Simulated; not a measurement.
Li:
```
Li
1.0
    7.78025    -2.91805     0.00000
    7.78025     2.91805     0.00000
    0.00000     0.00000     5.57983
Li
12
Cartesian
  7.78025   1.45883   2.78952
  7.78025  -1.45883   2.79031
  7.78025   1.45922   5.57944
  7.78025  -1.45922   0.00039
 10.28058   0.52175   4.18483
  5.27992  -0.52175   1.39499
 13.06017  -0.52175   1.39492
  2.50033   0.52175   4.18491
 10.28058  -0.52175   1.39499
  5.27992   0.52175   4.18483
 13.06017   0.52175   4.18491
  2.50033  -0.52175   1.39492
```

Relaxed with r²SCAN. Special points in fractions of this cell's reciprocal vectors: Γ (0.000, 0.000, 0.000); Y (0.500, 0.500, 0.000); F0 (0.285, 0.715, 0.000); Δ0 (-0.285, 0.285, 0.000); Z (0.000, 0.000, 0.500); B0 (-0.285, 0.285, 0.500); G0 (0.285, 0.715, 0.500); T (0.500, 0.500, 0.500); S (0.000, 0.500, 0.000); R (0.000, 0.500, 0.500).

**Question.** List the band energies nearest the Fermi level at these points for the unnamed program at the r²SCAN level (PAW).

**Answer.** In eV from the Fermi level; about four levels below and three above (degenerate sets whole), none deeper than 8.9 eV; points with the same levels are listed once.

```csv
k,below,above
Γ,-1.79 -0.26 -0.23 -0.09,0.08 0.86 0.90
Y,-0.43 -0.23 -0.17 -0.12,0.10 0.98 1.30
F0,-2.65 -2.56 -0.59 -0.54,0.68 0.74 0.89
Z,-0.79 -0.79 -0.74 -0.74,0.57 0.57 0.83 0.83
B0,-1.63 -1.63 -1.55 -1.55,0.44 0.44 0.53 0.53
T,-2.37 -2.37 -2.24 -2.24,0.18 0.18 1.09 1.09
S,-2.79 -2.79 -1.74 -1.74,0.23 0.23 0.95 0.95
R,-0.71 -0.71 -0.71 -0.71,1.34 1.34 1.34 1.34
```

Space group Pmma. The first step of the workflow began from a Materials Project structure, measured or hypothetical; the Crystallography Open Database copy checked does not list it. It is not the phase usual at ambient conditions (space group No. 229). The r²SCAN relaxation kept the symmetry of its start; its stability against distortions is not shown here. Point labels and valley counts follow the cell and symmetry of the run, lower than the named group.

Potentials: the later of the program's two PAW sets.
